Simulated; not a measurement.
Computed with DFT PBE+D3(BJ), scalar-relativistic, plane waves, PAW. Settings: cutoff 420 eV, Γ-centred meshes spaced at most about 0.3 Å⁻¹ (2π included), Gaussian smearing. No spin polarisation.

These are static total energies at zero pressure. Both are relaxed sheets, periodic along a and b.

Compare these two cells of BN, each relaxed at this level.

1.

```
B N
1.0
     2.50779    0.00000    0.00000
    -1.25390    2.17181    0.00000
     0.00000    0.00000   31.39454
B N
2 2
Direct
  0.00000 0.00000 0.23325
  0.66667 0.33333 0.34010
  0.66667 0.33333 0.23320
  0.00000 0.00000 0.34015
```

2.

```
B N
1.0
     2.50745    0.00000    0.00000
    -1.25373    2.17152    0.00000
     0.00000    0.00000   31.12454
B N
2 2
Direct
  0.00000 0.00000 0.23494
  0.00000 0.00000 0.34339
  0.66667 0.33333 0.23491
  0.33333 0.66667 0.34341
```

Problem. Which form is favoured at zero pressure, and by what margin per atom?

Solution. They are level within the accuracy (under 1 meV/atom apart). Cell 1 has layer group p-3m1 (No. 72), 1.4 Å²/atom and a gap of 4.51 eV on its mesh; cell 2 has layer group p-3m1 (No. 72), 1.4 Å²/atom and a gap of 4.16 eV. In cell 1, B at height 0.00 Å has 3 N at 1.45 Å; N at height 0.00 Å has 3 B at 1.45 Å. In cell 2, B at height 0.00 Å has 3 N at 1.45 Å; N at height 0.00 Å has 3 B at 1.45 Å. Both come from invented guesses. Shaken at random and relaxed again, cell 1 came back. Shaken at random and relaxed again, cell 2 came back. Checks on cell 1: phonons real on a 3×3×1 q mesh, imaginary between its points (to 19i cm⁻¹, which can come from the interpolation). Checks on cell 2: phonons real on a 3×3×1 q mesh, imaginary between its points (to 20i cm⁻¹, which can come from the interpolation).

Kohn–Sham gaps at this level usually fall short of measured ones.
